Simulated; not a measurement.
LaNiO3:
```yaml
crystal:
  lattice:
    - [2.70393, 1.56111, 4.31647]
    - [-2.70393, 1.56111, 4.31647]
    - [0.00000, -3.12223, 4.31647]
  atoms:
    - { symbol: La, position: [0.25000, 0.25000, 0.25000] }
    - { symbol: La, position: [0.75000, 0.75000, 0.75000] }
    - { symbol: Ni, position: [0.00000, 0.00000, 0.00000] }
    - { symbol: Ni, position: [0.50000, 0.50000, 0.50000] }
    - { symbol: O, position: [0.79792, 0.25000, 0.70208] }
    - { symbol: O, position: [0.20208, 0.75000, 0.29792] }
    - { symbol: O, position: [0.70208, 0.79792, 0.25000] }
    - { symbol: O, position: [0.29792, 0.20208, 0.75000] }
    - { symbol: O, position: [0.25000, 0.70208, 0.79792] }
    - { symbol: O, position: [0.75000, 0.29792, 0.20208] }
```

Relaxed with PBEsol. Special points in fractions of this cell's reciprocal vectors: Γ (0.000, 0.000, 0.000); T (0.500, 0.500, 0.500); H2 (0.746, 0.254, 0.500); H0 (0.500, -0.254, 0.254); L (0.500, 0.000, 0.000); S0 (0.377, -0.377, 0.000); S2 (0.623, 0.000, 0.377); F (0.500, 0.000, 0.500).

Q: List the band energies nearest the Fermi level at these points for plane-wave PAW PBEsol.

A: In eV from the Fermi level; about four levels below and three above (degenerate sets whole), none deeper than 8.9 eV; points with the same levels are listed once.

```tsv
k	below	above
Γ	-1.04 -1.04 -0.23 -0.15 -0.15	2.65 2.65 3.21 3.21
T	-0.84 -0.84 -0.84 -0.84	0.96 0.96 0.96 0.96
H2	-0.63 -0.63 -0.19 -0.19	1.72 1.72 3.79 3.79
L	-0.96 -0.96 -0.74 -0.74	1.00 1.00 1.09 1.09
S0	-0.77 -0.46 -0.20 -0.12	1.22 2.16 3.78 3.78
F	-0.68 -0.51 -0.45 -0.04	0.90 2.63 3.76 3.77
```

Space group R-3c. The first step of the workflow began from a Materials Project structure, measured or hypothetical; the Crystallography Open Database files this formula in space group No. 167, but the cells were not matched. Its standing as an ambient phase is unchecked. Symmetry was held in the PBEsol relaxation; of distortions, only those at the zone centre were tested. The workflow began spin-polarised and lost its moments. No Hubbard U is applied. The compound may be a true metal, but semilocal functionals without U, or a wrong spin order, can also close a gap. Spin–orbit coupling is left out wherever it is not named.

Potentials: the earlier of the program's two PAW sets. The files were generated under PBE; for other functionals the program regenerates the frozen cores, and for LDA and PBEsol the local potential too.
